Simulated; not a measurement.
Question: Free-standing sheets of Ti3C2, M3X2 MXene-type layer and FGe2, diamond (111) sheet of 2 bilayers layer are relaxed with the unnamed program at the r²SCAN+D4 level (PAW). Aligned at the vacuum level, what band offsets and what type of junction result?

Answer: Ti3C2: VBM -3.82, CBM -3.74 eV; FGe2: VBM -7.23, CBM -6.77 eV. Valence offset 3.41 eV (Ti3C2 higher), conduction offset 3.03 eV (FGe2 lower): type III (broken gap).

Mismatch of the primitive lattice constants: 3.076 against 4.062 Å, 24.3 %.

Natural alignment of Kohn–Sham levels: no interface dipole, strain or quasiparticle shift.

Spin orders computed, not proven ground states: Ti3C2, M3X2 MXene-type layer antiferromagnetic. All cells were relaxed under the symmetry of their starts (and spin orders); stability against distortions was not tested throughout. Scalar-relativistic: spin–orbit coupling is off unless named, which matters more the heavier the elements. Constructed layers (a layer type filled with these elements): Ti3C2, M3X2 MXene-type layer; FGe2, diamond (111) sheet of 2 bilayers layer.

Potentials: the later of the program's two PAW sets.
